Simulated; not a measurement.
The relaxed structure here is a generated cell of TaAs: the first start was made by placing the elements on the sites of a structure type, and the end was not matched to a known phase here, so it may be hypothetical. Known forms of TaAs include space group No. 109.

The end point of a relaxation of TaAs. Space group Pm-3m (No. 221), CsCl type. Computed with PBEsol (plane waves to 420 eV, PAW, scalar-relativistic).

Space group Pm-3m (No. 221); a = b = c = 3.1781 Å, α = β = γ = 90.00°

| atom | site | symmetry | x | y | z |
|---|---|---|---|---|---|
| Ta | 1a | m-3m | 0.0000 | 0.0000 | 0.0000 |
| As | 1b | m-3m | 0.5000 | 0.5000 | 0.5000 |

```yaml
volume_per_atom: 16.05 Å³
band_gap: zero (metallic)
Density of states at the Fermi level: about 0.41 states/eV/atom (0.05 eV Fermi–Dirac broadening, 15×15×15 k-mesh)
shortest_distances: As–Ta 2.75 Å; Ta–Ta 3.18 Å; As–As 3.18 Å
k-mesh: 15×15×15
```

Band energies at high-symmetry points (eV from the Fermi level; labels of this space group; no spin-orbit coupling), from −5 eV up to 1.9 eV:

| point | energies |
|---|---|
| Γ | -3.15 -3.15 0.05 0.05 0.05 |
| X | -2.41 -2.41 -2.13 |
| M | -4.94 -4.94 -3.31 0.09 0.09 |
| R | – |

No spin polarisation in the result.

The run could not lose the symmetry of its start; a randomly shaken copy of 4 atoms returns to this structure.

All atoms sit on sites fixed by symmetry, so only the cell could relax.
